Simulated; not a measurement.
## Volume change when a film turns to oxide

Candidates compared on computed values. When a metal or semiconductor film converts to its oxide, the product takes more or less room than the layer it consumed. Under 1 the scale is porous; far over 2 it tends to buckle or spall.

The yardstick is α-quartz SiO2. A film 5 nm thick converts fully, free to grow only along its normal.

Where the numbers come from (unnamed code with an older set of its potentials): volume per atom: r²SCAN, relaxed cell; the element's atomic volume: r²SCAN, the element in its room-temperature structure; ΔH_f: r²SCAN, 0 K, against the elements in the same set-up, no fitted corrections.

Definitions used: volume per host atom = V × atoms per host atom; ratio = product volume per host atom/element's volume; thickness = start × ratio.

| crystal | V (Å³/atom) | atoms per host atom | V of the element (Å³/atom) | ΔH_f (eV/atom) | product volume per host atom (Å³) | Pilling–Bedworth ratio | final thickness (nm) |
|---|---|---|---|---|---|---|---|
| β-Ga2O3 | 10.50 | 2.500 | 19.23 | −2.060 | 26.250 | 1.365 | 6.8 |
| MgO (rock salt) | 9.31 | 2.000 | 22.58 | −2.943 | 18.620 | 0.825 | 4.1 |
| α-quartz SiO2, reference | 12.62 | 3.000 | 20.17 | −2.991 | 37.860 | 1.877 | 9.4 |
| sapphire (α-Al2O3) | 8.49 | 2.500 | 15.89 | −3.283 | 21.225 | 1.336 | 6.7 |
| monoclinic ZrO2 | 11.80 | 3.000 | 23.51 | −3.715 | 35.400 | 1.506 | 7.5 |
| monoclinic HfO2 | 11.54 | 3.000 | 22.35 | −3.769 | 34.620 | 1.549 | 7.7 |
| La2O3 (P-3m1) | 16.43 | 2.500 | 37.22 | −3.655 | 41.075 | 1.104 | 5.5 |

Spin–orbit coupling is left out unless named. ΔH_f counts from the lowest computed solid of each element, oxygen or nitrogen as a molecular crystal: Al (Fm-3m), Ga (Cmce), Hf (P6_3/mmc), La (P6_3/mmc), Mg (P6_3/mmc), O (C2/m, antiferromagnetic), Si (Fd-3m), Zr (P6_3/mmc).

Worked for sapphire:

- product volume per host atom: 8.49 × 2.500 = 21.225 Å³
- Pilling–Bedworth ratio: 21.225/15.89 = 1.336
- final thickness: 5 × 1.336 = 6.7 nm

By Pilling–Bedworth ratio (lowest first): MgO (0.825 ± 0.027), La2O3 (1.104 ± 0.037), sapphire (1.336 ± 0.044) ≈ β-Ga2O3 (1.365 ± 0.045), monoclinic ZrO2 (1.506 ± 0.050) ≈ monoclinic HfO2 (1.549 ± 0.051), α-quartz SiO2 (1.877 ± 0.062). The ± follows from allowances picked for this note (volume per atom 1 %, element's atomic volume 1 %, 3 % for the model), carried to first order and added in quadrature; ≈ joins neighbours closer than their two ± added in quadrature.

The usual expectation is that Pilling–Bedworth ratio falls with the element's atomic volume (large electropositive atoms shrink sharply as ions, which leaves room for the anions). These rows show no such trend (rank correlation −0.25 over 7 rows).

Under 1: MgO. From 1 to 2: β-Ga2O3, α-quartz SiO2, sapphire, monoclinic ZrO2, monoclinic HfO2, La2O3. Over 2: none.

Grown layers are often amorphous and less dense than these crystals (thermal SiO2 exceeds the quartz figure). Phases over 50 meV/atom above the lowest one at hand were not drawn (by r²SCAN where it compared them, else by the largest value; a layered or molecular lowest phase counts only with a dispersion term); other phases could lie lower still. Each row is the phase named, which need not be the stable one under ambient conditions. Rows were sampled with a lean to familiar crystals, related or not, whatever their agreement with measurement; tables with many equal figures were not kept. Limits of the draw: ΔH_f under −0.1 eV/atom, no layered crystals; for ΔH_f, runs without a dispersion term, no Mn, and elements whose lowest cell is their usual one. As a rule kept out of such tables: 4f compounds, open-shell compounds run without a Hubbard term, cells found unstable in the tests at hand, cells close to a higher symmetry, and runs set to a pressure or over 12 % in volume from the crystal's fullest run.
